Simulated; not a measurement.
NiO (nearly rock salt), relaxed and computed with several functionals (plane waves, PAW).

```json
[
 {"functional": "r²SCAN", "a (Å)": "2.949", "c (Å)": "7.194", "V (Å³/atom)": "9.03", "gap (eV)": "2.39", "ΔH_f (eV/atom)": "-1.15", "B₀ by P(V) fit (GPa)": "217", "electron conductivity mass (mₑ)": "1.1", "spin order and moments (μB)": "antiferromagnetic; net 0.00 per atom; largest site about 1.5"},
 {"functional": "PBEsol", "a (Å)": "[?]", "c (Å)": "[?]", "V (Å³/atom)": "[?]", "gap (eV)": "[?]", "ΔH_f (eV/atom)": "[?]", "B₀ by P(V) fit (GPa)": "[?]", "electron conductivity mass (mₑ)": "[?]", "spin order and moments (μB)": "[?]"},
 {"functional": "PBE", "a (Å)": "2.972", "c (Å)": "7.231", "V (Å³/atom)": "9.22", "gap (eV)": "0.94", "ΔH_f (eV/atom)": "-0.61", "B₀ by P(V) fit (GPa)": "193", "electron conductivity mass (mₑ)": "0.95", "spin order and moments (μB)": "antiferromagnetic; net 0.00 per atom; largest site about 1.3"}
]
```

Task: Fill in the missing entries.

Result: 
- PBEsol, a (Å): 2.924
- PBEsol, c (Å): 7.089
- PBEsol, V (Å³/atom): 8.75
- PBEsol, gap (eV): 0.73
- PBEsol, ΔH_f (eV/atom): -0.60
- PBEsol, B₀ by P(V) fit (GPa): 222
- PBEsol, electron conductivity mass (mₑ): 0.90
- PBEsol, spin order and moments (μB): antiferromagnetic; net 0.00 per atom; largest site about 1.2

Spin orders computed, not proven ground states: NiO, nearly rock salt with r²SCAN antiferromagnetic; NiO, nearly rock salt with PBEsol antiferromagnetic; NiO, nearly rock salt with PBE antiferromagnetic. All cells were relaxed under the symmetry of their starts (and spin orders); stability against distortions was not tested throughout. No Hubbard U is applied.

Potentials: the earlier of the program's two PAW sets. The files were generated under PBE; for other functionals the program regenerates the frozen cores, and for LDA and PBEsol the local potential too.

The program is a plane-wave DFT code.

Formation energies count from the lowest solids of the elements computed at the same level, not from gases.
